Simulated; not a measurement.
In plane-wave PAW PBEsol, HfO$_{2}$ in the fluorite structure (Fm-3m) relaxes to a = 5.045 Å. Hf has 8 nearest neighbours from 2.18 Å (cubic); O has 4 nearest neighbours from 2.18 Å (tetrahedral). Its formation energy from the elements is -3.45 eV/atom, with no fitted shifts.

It is gapped at this level: 3.69 eV (direct). The valence maximum lies at X and the conduction minimum at X (3 equivalent valleys). HSE06 on the same cell gives 5.43 eV. Gap from PBEsol with spin–orbit coupling: 3.69 eV. The electron mass is 0.70, 0.70, 1.1 mₑ (principal values). The hole mass is 0.28, 3.0, 3.0 mₑ (principal values).

An equation-of-state fit gives a bulk modulus of 264 GPa. The relaxed-ion elastic constants in GPa are C11 = 576, C12 = 109, C44 = 69.8. The elastic constants imply a Debye temperature near 493 K. Perturbation theory gives ε∞ = 5.38. Born charges are Hf +5.56, O -2.78 e.

This is a known high-temperature phase of the composition, computed here at zero pressure and temperature. Symmetry was held in the PBEsol relaxation; whether a distortion lowers the energy is not shown. The run is not spin-polarised. The references are the lowest solids computed at this level, not always the standard phases (solids in place of the gases). Scalar-relativistic: spin–orbit coupling is off unless named, which matters more the heavier the elements.

Potentials: the earlier of the program's two PAW sets. The files were generated under PBE; for other functionals the program regenerates the frozen cores, and for LDA and PBEsol the local potential too.
